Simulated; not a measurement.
SrMg: distorted cells

These are results of DFT PBE, scalar-relativistic, plane waves, PAW, not measurements.

Plane waves to 420 eV, a k mesh through Γ of 12×12×12 on the computed 2-atom cell and Gaussian smearing (0.10 eV); no spin polarisation.

Reference cell:

```yaml
crystal:
  lattice:
    - [2.04181, 1.17884, 5.52242]
    - [-2.04181, 1.17884, 5.52242]
    - [0.00000, -2.35768, 5.52242]
  atoms:
    - { symbol: Sr, position: [0.50000, 0.50000, 0.50000] }
    - { symbol: Mg, position: [0.00000, 0.00000, 0.00000] }
```

Each variant moves atoms of this cell by the vectors given, if any (Å), and then applies a symmetric strain (tensor components, Cartesian axes). The reference cell isn't relaxed at this level. Energies are per atom at zero smearing, counted from the lowest variant. Pressure is positive in compression.

1. strain (xx yy zz yz xz xy, %) -3.56 -3.56 5.44 0.00 0.00 0.00
2. strain (xx yy zz yz xz xy, %) 5.80 5.80 -0.20 0.00 0.00 0.00
3. strain (xx yy zz yz xz xy, %) -2.41 -2.41 -0.91 0.00 0.00 0.00; moves: Sr1 (0.000, 0.000, 0.100); Mg2 (0.000, 0.000, -0.100)

| result | ΔE (meV/atom) | P (GPa) | largest force (eV/Å) |
| --- | --- | --- | --- |
| A | 23.3 | -1.24 | 0.00 |
| B | 0.0 | 0.00 | 0.00 |
| C | 26.9 | 1.28 | 0.48 |

Problem. Which variant gave which result?

Solution. A is 2, B is 1, C is 3. The pressure falls as the cell grows: from the smallest volume to the largest the variants are 3, 1, 2.

Run times: 3 timed runs behind this (PBE single point; inputs of 2 atoms) took 46 to 55 s of wall time each, on one thread (processor not recorded). Launch command: `dft run input.yaml --threads 1 --pin off --max-ram 1331MiB --backend cpu --events-out ev --progress --plain --runs-dir out`. The program was a development build.
